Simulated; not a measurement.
**An input for HPb**

HPb is taken as a thin unrelaxed slab with vacuum, 10 atoms in the cell.

Computed with DFT, PBE, PAW, plane waves, scalar-relativistic.

```yaml
crystal:
  lattice:
    - [3.395091, 0.0, 0.0]
    - [0.22726, -3.41521, 0.0]
    - [0.0, 0.0, 28.760416]
  atoms:
    - { symbol: H, position: [0.008451, 0.99153, 0.027086] }
    - { symbol: H, position: [0.996352, 0.967405, 0.146482] }
    - { symbol: H, position: [0.045914, 0.967881, 0.259124] }
    - { symbol: H, position: [0.98976, 0.897162, 0.379331] }
    - { symbol: H, position: [0.015146, 0.916592, 0.49628] }
    - { symbol: Pb, position: [0.466939, 0.47855, 0.083087] }
    - { symbol: Pb, position: [0.472149, 0.405389, 0.204541] }
    - { symbol: Pb, position: [0.481696, 0.45134, 0.325297] }
    - { symbol: Pb, position: [0.513724, 0.403582, 0.43839] }
    - { symbol: Pb, position: [0.523247, 0.36833, 0.55655] }
hamiltonian:
  xc: pbe
  pseudopotentials: { kind: paw }
basis:
  ecutwfc: 420
kpoints:
  mp_grid: { grid: [6, 6, 1] }
scf:
  occupations: { method: fermi_dirac, width: 0.1 }
  lower_state_search: "off"
  n_extra_bands: 0
  max_iter: 100
output:
  forces: true
  stress: false
```

Launched as:
```sh
dft run input.yaml --threads 2 --pin off --max-ram 5120MiB --backend cpu --events-out ev --progress --plain --runs-dir out
```

Machine: 2 threads of Arm Neoverse V1 (shared host).

**Question.** Does the program run this input?

**Answer.** No, it refuses it: inconsistent input (scf.n_extra_bands, scf.occupations.method): n_bands = 38 leaves no empty band above the 38 bands per channel that the deck's 75 electrons occupy, and the occupations search for the Fermi level (a smearing at a finite width, or tetrahedra): a level found among occupied bands alone can fill a metal as an insulator [...]

**Question.** What has to change?

**Answer.** The setting at fault is “0 bands beyond the filled ones”: with Fermi–Dirac smearing of 0.1 eV and the automatic number of bands the same cell converges in 8 iterations, without spin polarisation. Changes that cure it: 12 bands beyond the filled ones (8 iterations).
